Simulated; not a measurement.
Ge2Os:
```
CELL_PARAMETERS angstrom
      0.00000     3.98108     4.93533
      2.29147     0.00000     4.93533
      2.29147     3.98108     0.00000
ATOMIC_POSITIONS crystal
  Ge 0.66968 0.33032 0.66968
  Ge 0.33032 0.66968 0.33032
  Ge 0.58032 0.91968 0.58032
  Ge 0.91968 0.58032 0.91968
  Os 0.00000 0.00000 0.00000
  Os 0.25000 0.25000 0.25000
```

Relaxed with PBEsol. Special points in fractions of this cell's reciprocal vectors: Γ (0.000, 0.000, 0.000); Y (0.500, 0.000, 0.500); T (1.000, 0.500, 0.500); Z (0.500, 0.500, 0.000); Σ0 (0.000, 0.387, 0.387); U0 (1.000, 0.613, 0.613); C0 (0.500, 0.221, 0.721); A0 (0.500, 0.779, 0.279); L (0.500, 0.500, 0.500).

Q: List the band energies nearest the Fermi level at these points for PBEsol in a plane-wave PAW code.

A: In eV from the Fermi level; about four levels below and three above (degenerate sets whole), none deeper than 8.9 eV; points with the same levels are listed once.

```json
[
 {"k": "Γ", "below": "-1.63 -1.49 -0.24 -0.03", "above": "0.93 1.42 2.34"},
 {"k": "Y", "below": "-1.84 -1.84 -0.09 -0.09", "above": "0.82 0.82 1.50 1.50"},
 {"k": "T", "below": "-2.70 -2.70 -0.15 -0.15", "above": "0.88 0.88 2.56 2.56"},
 {"k": "Z", "below": "-3.09 -3.09 -2.25 -2.25", "above": "0.83 0.83 1.88 1.88"},
 {"k": "Σ0", "below": "-2.30 -2.29 -0.88 -0.08", "above": "1.37 2.49 2.70"},
 {"k": "C0", "below": "-1.79 -1.79 -0.64 -0.64", "above": "0.61 0.61 2.43 2.43"},
 {"k": "L", "below": "-1.87 -1.48 -0.96 -0.43", "above": "0.27 0.66 1.28"}
]
```

Space group Fddd. The cell is a constructed one: a structure type filled with these elements; neither database checked (COD, Materials Project) lists it. Whether it is the stable phase at ambient conditions was not checked. The PBEsol relaxation kept the symmetry of its start; its stability against distortions is not shown here. No spin polarisation was allowed. Spin–orbit coupling is left out wherever it is not named.

Potentials: the earlier of the program's two PAW sets. The files were generated under PBE; for other functionals the program regenerates the frozen cores, and for LDA and PBEsol the local potential too.
